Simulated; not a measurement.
Input file for the program:

Input:
```yaml
crystal:
  lattice:
    - [5.0299909015, 0.0, 0.0]
    - [0.0, 3.7277363065, 0.0]
    - [0.0, 0.0, 7.0726575136]
  atoms:
    - { symbol: Si, position: [0.28644549, 0.25, 0.6145923312] }
    - { symbol: Si, position: [0.71355451, 0.75, 0.3854076688] }
    - { symbol: Si, position: [0.21355451, 0.75, 0.1145923312] }
    - { symbol: Si, position: [0.78644549, 0.25, 0.8854076688] }
    - { symbol: Ni, position: [0.4596207762, 0.25, 0.2964387068] }
    - { symbol: Ni, position: [0.5403792238, 0.75, 0.7035612932] }
    - { symbol: Ni, position: [0.0403792238, 0.75, 0.7964387068] }
    - { symbol: Ni, position: [0.9596207762, 0.25, 0.2035612932] }
    - { symbol: Ni, position: [0.3309805588, 0.25, 0.9395390729] }
    - { symbol: Ni, position: [0.6690194412, 0.75, 0.0604609271] }
    - { symbol: Ni, position: [0.1690194412, 0.75, 0.4395390729] }
    - { symbol: Ni, position: [0.8309805588, 0.25, 0.5604609271] }
kpoints:
  mp_grid: { grid: [8, 11, 6] }
basis: { xc_grid: 2 }
hamiltonian:
  xc: pbe
  pseudopotentials: { paw: { folder: ./paw }, kind: paw }
scf:
  occupations: { method: gaussian, width: 0.05 }
relax:
  f_tol: 0.01
  max_steps: 60
  cell: { stress_tol: 0.03 }
output: { eigenvalues: true }
```

Output (shortened):

```
Pseudopotential: Si, paw, valence charge 4
Pseudopotential: Ni, paw, valence charge 18
Functional definition: PBE
Crystal: 12 atoms, lattice volume = 132.616 Å³
Basis set: ecut = 420 eV, 2615 PW (Γ), exchange–correlation on 72×50×96 points (8 copies of the dense FFT grid, shifted against one another)
Bands: 96, of which v1, the nominal top of the filled ones, is band 80 counted from 1 (79 counted from 0)
Symmetry: 8 space group operations
Space group: Pnma (ITA 62), of the structure as read, at distance tolerance 5.1e-5 Å
k-points: 120 of 528
SCF 1 converged in 9 iterations: F = -49267.613916 eV  dr2 = 5.50e-8
relax step   1: F+E_penalty+E_count = -49267.61391574 eV  Δ(F+E_penalty+E_count) = +0.000e0 eV  max|allowed force component| = 5.738e-3 eV/Å  Δτ_max = 0.0000 Å  P = -0.039 GPa  Ω = 132.616 Å³  (9 SCF iters, dr2 threshold 1.00e-7 eV, accepted)
Crystal: 12 atoms, lattice volume = 132.597 Å³
SCF 2 converged in 6 iterations: F = -49267.613953 eV  dr2 = 4.55e-11
relax step   2: F+E_penalty+E_count = -49267.61395281 eV  Δ(F+E_penalty+E_count) = -3.707e-5 eV  max|allowed force component| = 3.244e-3 eV/Å  Δτ_max = 0.0004 Å  P = -0.016 GPa  Ω = 132.597 Å³  energy of the carried Pulay correction = +7.319e-6 eV  (6 SCF …
Crystal: 12 atoms, lattice volume = 132.582 Å³
SCF 3 converged in 6 iterations: F = -49267.613977 eV  dr2 = 1.14e-10
relax step   3: F+E_penalty+E_count = -49267.61397660 eV  Δ(F+E_penalty+E_count) = -2.379e-5 eV  max|allowed force component| = 5.292e-4 eV/Å  Δτ_max = 0.0006 Å  P = -0.001 GPa  Ω = 132.582 Å³  energy of the carried Pulay correction = +1.341e-5 eV  (6 SCF …
Crystal: 12 atoms, lattice volume = 132.582 Å³
SCF 4 converged in 8 iterations: F = -49267.613962 eV  dr2 = 5.54e-14
relax step   4: F+E_penalty+E_count = -49267.61396240 eV  Δ(F+E_penalty+E_count) = +1.420e-5 eV  max|allowed force component| = 5.254e-4 eV/Å  Δτ_max = 0.0000 Å  P = -0.001 GPa  Ω = 132.582 Å³  stress off target by 5.80e-3 GPa  SCF on the basis re-selected at …
SCF converged after 8 iterations
Stability not checked: this state was not tested for a lower state beside it, because too few of the mixer's solves of this state at the end of the SCF gave a …
Free energy (F): -49267.613962 eV
Harris-Foulkes:  -49267.613962 eV  (|F-HF|=1.46e-11)
Internal energy: -49267.606333 eV  (E = F + TS)
E sigma→0 (E₀):  -49267.610148 eV
Entropy (-TS):   -0.007629 eV (-0.636 meV/atom)
Fermi energy:    16.821785 eV
--- Per-component energies (eV) ---
  E_band       = -2354.900510
  E_kinetic    = 2914.266133
  E_local      = -26248.637073  (includes V_loc(G=0)·N_el)
  E_nonlocal   = -860.030379
  E_hartree    = 14010.841057
  E_xc         = -1140.884929
  E_vxc        = -1372.709006  (∫ρ·V_xc dr)
  E_paw        = -15305.749671  (= ΣΔE_a)
  E_vpaw       = -4809.479677  (= ΣTr[D̂ρ^β])
  E_aug_tail   = 0.007349  (compensation charges beyond the density's cutoff)
  E_ewald      = -22637.418821
  E_smearing   = -0.007629  (= −TS)
  E_closure    =  0.000000  (closes the sum)
  Σ components = -49267.613962   (vs F -49267.613962, Δ=0.00e0)
--- Forces (eV/Å), atoms counted from 1 ---
  atom   1  Si     0.00044031     0.00000000    -0.00000178
  atom   2  Si    -0.00044031     0.00000000     0.00000178
  atom   3  Si    -0.00044031     0.00000000    -0.00000178
  atom   4  Si     0.00044031     0.00000000     0.00000178
  atom   5  Ni    -0.00007229     0.00000000    -0.00023456
  atom   6  Ni     0.00007229     0.00000000     0.00023456
  atom   7  Ni     0.00007229     0.00000000    -0.00023456
  atom   8  Ni    -0.00007229     0.00000000     0.00023456
  atom   9  Ni    -0.00052543     0.00000000     0.00005143
  atom  10  Ni     0.00052543     0.00000000    -0.00005143
  atom  11  Ni     0.00052543     0.00000000     0.00005143
  atom  12  Ni    -0.00052543     0.00000000    -0.00005143
  max |Σ_I F_I| component: 4.34e-18 eV/Å
--- Stress (GPa, compression-positive) ---
       -0.005293       0.000000       0.000000
        0.000000      -0.003978       0.000000
        0.000000       0.000000       0.005795
  P = ⅓ Tr σ = -0.0012 GPa (-0.012 kbar)
--- Band table (eV; the first three rows and the last of 120) ---
  k-point 0: bands = ["-86.7296", "-86.7292", "-86.7246", "-86.7246", "-86.5737", "-86.5734", "-86.5674", "-86.5673", "-47.2050", "-47.2027", "-47.2006", "-47.1967", "-47.1636", "-47.1541", "-47.1371", "-47.1296", "-47.1071", "-47.1039", "-47.0796", …
  k-point 1: bands = ["-86.7296", "-86.7292", "-86.7246", "-86.7246", "-86.5737", "-86.5734", "-86.5674", "-86.5673", "-47.2050", "-47.2031", "-47.2000", "-47.1968", "-47.1631", "-47.1550", "-47.1363", "-47.1299", "-47.1069", "-47.1041", "-47.0795", …
  k-point 2: bands = ["-86.7295", "-86.7293", "-86.7246", "-86.7246", "-86.5736", "-86.5735", "-86.5674", "-86.5673", "-47.2048", "-47.2038", "-47.1990", "-47.1973", "-47.1617", "-47.1571", "-47.1346", "-47.1310", "-47.1063", "-47.1048", "-47.0791", …
  k-point 119: bands = ["-86.7272", "-86.7272", "-86.7265", "-86.7265", "-86.5705", "-86.5705", "-86.5705", "-86.5705", "-47.2023", "-47.2023", "-47.2012", "-47.2012", "-47.1505", "-47.1505", "-47.1482", "-47.1482", "-47.0975", "-47.0975", "-47.0964", …
--- Relaxed structure (3 steps of the walk, 3 accepted, 1 SCFs on fresh bases) ---
  F+E_penalty+E_count = -49267.61396240 eV   max|allowed force component| = 5.254e-4 eV/Å   (the final SCF, on the basis selected at the relaxed cell)
  cell:  # Å, volume = 132.5821 Å³
    - [5.029535240079851, 0.0, 0.0]
    - [0.0, 3.7285395897629066, 0.0]
    - [0.0, 0.0, 7.069983326223538]
  atoms:
    - { symbol: Si, position: [0.2865905068157048, 0.25, 0.6146676056974478] }
    - { symbol: Si, position: [0.7134094931842954, 0.7500000000000001, 0.3853323943025522] }
    - { symbol: Si, position: [0.21340949318429536, 0.7500000000000001, 0.11466760569744791] }
    - { symbol: Si, position: [0.7865905068157049, 0.25, 0.8853323943025523] }
    - { symbol: Ni, position: [0.4594550446919345, 0.25, 0.2963989065893824] }
    - { symbol: Ni, position: [0.5405449553080657, 0.7500000000000001, 0.7036010934106178] }
    - { symbol: Ni, position: [0.04054495530806559, 0.7500000000000001, 0.7963989065893825] }
    - { symbol: Ni, position: [0.9594550446919345, 0.25, 0.20360109341061763] }
    - { symbol: Ni, position: [0.33093621550786334, 0.25, 0.9396807895136362] }
    - { symbol: Ni, position: [0.6690637844921368, 0.7500000000000001, 0.060319210486363906] }
    - { symbol: Ni, position: [0.16906378449213674, 0.7500000000000001, 0.43968078951363615] }
    - { symbol: Ni, position: [0.8309362155078635, 0.25, 0.560319210486364] }
```

Cost: about 6 core-minutes (a rough figure) on shared cores.

Symmetry was held in the PBE relaxation. No spin polarisation was allowed.

Potentials: the earlier of the program's two PAW sets.

The program is a plane-wave DFT code.
